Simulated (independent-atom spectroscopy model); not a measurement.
Calculated: angle-resolved photoelectron peak ratio of a uniform film on a substrate, with effective attenuation lengths from TPP-2M inelastic mean free paths (nominal band gaps) corrected for elastic scattering by the single-scattering albedo, Dirac-Hartree-Slater cross sections, magic-angle geometry in the dipole approximation. Angles are from the surface normal. Film Co (8.89 g/cm³) on SiO₂ (2.2 g/cm³), photon energy 1486.7 eV, peaks Co 2p3/2 (film) and O 1s (substrate).

Attenuation lengths: 0.898 nm for the film peak in the film, 1.16 nm for the substrate peak in the film and 2.59 nm in the substrate.

Problem. The model is R = R∞·[1 − exp(−d/(L_f cos θ))]/exp(−d/(L_s cos θ)), with L_f and L_s the lengths of the film and substrate peaks in the film, and R∞ = 2.999 the ratio of the two bulk signals. How thick is the film?

| emission angle (°) | film/substrate ratio |
| --- | --- |
| 0 | 9.96 |
| 10 | 10.2 |
| 20 | 11.1 |
| 30 | 12.9 |
| 40 | 16.5 |
| 45 | 19.5 |
| 50 | 24.2 |
| 55 | 32.0 |

Solution. d = 1.6 nm. At normal emission 1 − exp(−d/L_f) = 0.832 and exp(−d/L_s) = 0.250, which gives R ≈ 9.96.
